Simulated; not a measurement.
SnTeSe and its competing phases

Level of theory: DFT PBE, scalar-relativistic, plane waves, PAW. Settings: cutoff 420 eV, Γ-centred meshes spaced at most about 0.3 Å⁻¹, and about 0.25 Å⁻¹ or finer for metals (2π included), Gaussian smearing. No spin polarisation.

Formation energies are uncorrected and refer to the elements' standard structures at the same level. The references include grey tin.

All energies are static (0 K, no zero-point motion). Weakly bound directions are ill-defined at this level, which has no dispersion term (SnSe Pnma). Spin–orbit coupling, which can matter for Te, is left out. The reference forms of Se and Te are held partly by dispersion forces, which this level lacks.

The competitors are the elements and 9 reference phases of this chemical system (from databases or known types, among them Sn3Te, Sn3Te2Se, SnSe, SnSe2, SnTe, SnTe3, Te3Se, TeSe), relaxed at the same level; other known phases may be missing.

The candidate was reached from: random cell.

```yaml
crystal:
  lattice:
    - [5.66148, 0.00000, 0.00000]
    - [-2.83074, 4.90298, 0.00000]
    - [0.00000, 0.00000, 2.97249]
  atoms:
    - { symbol: Sn, position: [0.66667, 0.33333, 0.50000] }
    - { symbol: Te, position: [0.33333, 0.66667, 0.50000] }
    - { symbol: Se, position: [0.00000, 0.00000, 0.50000] }
```

Task: Where does it stand against these competitors?

Result: Not stable. Its formation energy is 0.065 eV/atom. The lowest competing mixture at this composition is this:

```json
{"phase": "Te", "space group": "-", "source": "element", "share of atoms": "0.3333", "ΔE_f (eV/atom)": "0.000"}
{"phase": "SnSe", "space group": "Pnma (No. 62)", "source": "COD", "share of atoms": "0.6667", "ΔE_f (eV/atom)": "-0.439"}
```

The mixture lies at -0.293 eV/atom, and the candidate lies 0.36 eV/atom above it. The candidate matches no cell in the subsets of the Crystallography Open Database and the Materials Project at hand. A phase this far over the hull is unlikely to be made. It holds Te–Te chains (shortest 2.97 Å).
